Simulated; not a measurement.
## Is this Pb₄F stable against decomposition?

All numbers below come from DFT PBE, scalar-relativistic, plane waves, PAW. All cells share a 420 eV cutoff and Γ-centred k meshes spaced at most about 0.3 Å⁻¹ (about 0.25 or finer for metals, 2π included). No spin polarisation.

Formation energies are uncorrected and refer to the elements' standard structures at the same level (F₂ as a molecule).

These are static total energies at zero pressure. These runs have no spin–orbit coupling, which can matter for Pb.

The competitors are the elements and 3 reference phases of this chemical system (from databases or known types: PbF2, PbF3, PbF4), relaxed at the same level; other known phases may be missing.

The candidate was reached from: ordered vacancies on the anion sites of antifluorite.

```cif
data_structure
_symmetry_space_group_name_H-M 'P4/mmm'
_symmetry_Int_Tables_number 123
_cell_length_a 4.7750
_cell_length_b 4.7750
_cell_length_c 6.4244
_cell_angle_alpha 90.000
_cell_angle_beta 90.000
_cell_angle_gamma 90.000
_cell_volume 146.48
loop_
_atom_site_label
_atom_site_type_symbol
_atom_site_symmetry_multiplicity
_atom_site_Wyckoff_symbol
_atom_site_fract_x
_atom_site_fract_y
_atom_site_fract_z
_atom_site_occupancy
Pb1 Pb 4 i 0.50000 0.00000 0.25092 1
F1 F 1 a 0.00000 0.00000 0.00000 1
```

The lowest competing mixture at this composition:

| phase | space group | source | share of atoms | ΔE_f (eV/atom) |
| --- | --- | --- | --- | --- |
| Pb | - | element | 0.7000 | -0.0066 |
| PbF2 | Fm-3m (No. 225) | Materials Project | 0.3000 | -2.371 |

The lowest database cell of Pb (-0.0066) lies slightly below the reference, hence the non-zero entry.

Task: What are the hull's energy here, the candidate's formation energy and its margin?

Result: The hull lies at -0.716 eV/atom, the weighted sum of the last column. The candidate has -0.299 eV/atom, which is 0.42 eV/atom above it. The candidate matches no cell in the subsets of the Crystallography Open Database and the Materials Project at hand. The margin is far too high for a likely synthesis.
